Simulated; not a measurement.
CdO:
```
CdO
1.0
    0.00000     2.35292     2.35292
    2.35292     0.00000     2.35292
    2.35292     2.35292     0.00000
O Cd
1 1
Direct
  0.00000   0.00000   0.00000
  0.50000   0.50000   0.50000
```

Relaxed with r²SCAN.

Question: List the phonon frequencies at the special points (DFPT on a 5×5×5 q-mesh, Fourier-interpolated; the unnamed program at the r²SCAN level (PAW)).

Answer: In cm⁻¹; no LO–TO term at Γ, as the run had none.

| q | frequencies |
|---|---|
| Γ | 0 0 0 264 264 264 |
| X | 97 97 155 325 325 391 |
| U | 105 144 148 290 380 381 |
| K | 105 144 148 290 380 381 |
| L | 109 109 205 225 225 443 |
| W | 135 135 137 336 367 367 |

Space group Fm-3m (rock salt). Symmetry was held in the r²SCAN relaxation; phonons on a q-mesh show no instability. The volume moved by 20 % from the start of the relaxation.

Potentials: the later of the program's two PAW sets.
